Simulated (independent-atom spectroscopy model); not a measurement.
**LaAl₃Au: neutron scattering length density**

Material: LaAl₃Au, density 6.662 g/cm³ (from a DFT-relaxed cell). Computed from tabulated neutron scattering lengths and cross sections; absorption goes as the wavelength, and magnetic scattering is left out.

Wavelength 2.36 Å.

- Scattering length density: 2.55 × 10⁻⁶ Å⁻²
- Critical q: 0.0113 Å⁻¹
- Absorption coefficient: 1.37 cm⁻¹
- Incoherent coefficient: 0.0152 cm⁻¹
- N × coherent cross section (no crystal structure): 0.196 cm⁻¹
- 1/e length, absorption and incoherent: 7.23 mm
- X-ray scattering length density at Cu Kα (rₑNΣf₁, Henke): 46.2 × 10⁻⁶ Å⁻²
